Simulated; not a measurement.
# C5H3I2N: crystal against free molecules

Theory: DFT PBE+D3(BJ), scalar-relativistic, plane waves, PAW.

Cutoff 420 eV; k points 4×4×4 on the computed 11-atom cell (Γ-centred); Gaussian smearing, width 0.02 eV; no spin polarisation.

The relaxed primitive cell holds 1 C5H3I2N (symmetry kept; residual pressure 0.01 GPa). Each molecule is also computed alone in a box with 9 Å or more between images, first as cut from the crystal, then relaxed.

```yaml
crystal:
  lattice:
    - [0.00000, 8.51426, 3.06801]
    - [3.36747, 0.00000, 3.06801]
    - [3.36747, 8.51426, 0.00000]
  atoms:
    - { symbol: H, position: [0.24219, 0.49580, 0.50420] }
    - { symbol: H, position: [0.49580, 0.24219, 0.75781] }
    - { symbol: H, position: [0.16163, 0.16163, 0.83837] }
    - { symbol: C, position: [0.61420, 0.74760, 0.25240] }
    - { symbol: C, position: [0.74760, 0.61420, 0.38580] }
    - { symbol: C, position: [0.38325, 0.52487, 0.47513] }
    - { symbol: C, position: [0.52487, 0.38325, 0.61675] }
    - { symbol: C, position: [0.34000, 0.34000, 0.66000] }
    - { symbol: I, position: [0.69438, 0.03880, 0.96120] }
    - { symbol: I, position: [0.03880, 0.69438, 0.30562] }
    - { symbol: N, position: [0.79278, 0.79278, 0.20722] }
```

Question: What is the lattice energy?

Answer: -1.051 eV (-101.4 kJ/mol) a molecule against the relaxed free molecules, without zero-point or thermal terms. Free molecules keep the site symmetry that they have in the crystal, and one conformer stands for all of a formula. The molecules are strained by 0.003 eV each in the crystal, which takes 175.9 Å³ a molecule. The gap on the mesh is 2.84 eV in the crystal and 3.65 eV between the free molecule's highest filled and lowest empty level.

The start is a cell measured at 148 K (doi:10.1107/S0108270102014932), with 179.28 Å³ a molecule; a static calculation leaves out thermal expansion, so the difference isn't the functional's error alone.

Spin-orbit coupling is left out.

Cost: 3 runs of about 1.8 core-minutes in all, on Arm Neoverse V2 (shared hosts).